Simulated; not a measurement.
# Property card for BC5

BC$_{5}$:
```cif
data_C5B
_chemical_formula_sum 'B1 C5'
_space_group_name_H-M_alt 'P3m1'
_space_group_IT_number 156
_space_group_name_Hall 'P 3 -2"'
_cell_length_a 2.53754
_cell_length_b 2.53754
_cell_length_c 6.36332
_cell_angle_alpha 90.000
_cell_angle_beta 90.000
_cell_angle_gamma 120.000
loop_
_atom_site_label
_atom_site_type_symbol
_atom_site_symmetry_multiplicity
_atom_site_Wyckoff_symbol
_atom_site_fract_x
_atom_site_fract_y
_atom_site_fract_z
_atom_site_occupancy
B1 B 1 a 0.00000 0.00000 0.00361 1
C1 C 1 b 0.33333 0.66667 0.11120 1
C2 C 1 b 0.33333 0.66667 0.34639 1
C3 C 1 c 0.66667 0.33333 0.42881 1
C4 C 1 c 0.66667 0.33333 0.67191 1
C5 C 1 a 0.00000 0.00000 0.75038 1
```

Space group P3m1 (No. 156); conventional cell a = 2.538 Å, b = 2.538 Å, c = 6.363 Å, α = 90.00°, β = 90.00°, γ = 120.00°.

Method: the unnamed program at the PBEsol level (PAW). Structure relaxed to zero pressure with the same functional. Other levels are named where they apply.

Cell and energy:

```
Quantity                                                           Result
-----------------------------------------------------  ------------------
Volume per atom                                                   5.91 Å³
Density                                                        3.32 g/cm³
Formation energy from the elements (no fitted shifts)  16 kJ/mol of atoms
```

Electronic structure:

```
Item                                                                         Value
------------------------------------  --------------------------------------------
Electronic character                                             metallic (no gap)
Density of states at the Fermi level  0.13 states/eV per atom (mean over ±0.08 eV)
```

Mechanics:

```
Item                                  Value
----------------------------------  -------
Bulk modulus (Birch–Murnaghan fit)  389 GPa
Pressure derivative B′                  3.7
```

Phonons:

```
Property                                       Result
-----------------------------  ----------------------
Highest zone-centre frequency               1200 cm⁻¹
Zone-centre stability          no imaginary mode at Γ
```

The start of the workflow was typed in or built on a structure type; the Crystallography Open Database copy checked does not list it. Whether it is the stable phase at ambient conditions was not checked. The PBEsol relaxation kept the symmetry of its start. Its formation energy is positive at this level, so the cell may be metastable or incomplete. As this level gives no gap, phonon frequencies hold no LO–TO term and depend on the k-mesh and smearing (Fermi–Dirac, 0.1 eV here). The references are the lowest solids computed at this level, not always the standard phases.

Potentials: the earlier of the program's two PAW sets. The files were generated under PBE; for other functionals the program regenerates the frozen cores, and for LDA and PBEsol the local potential too.
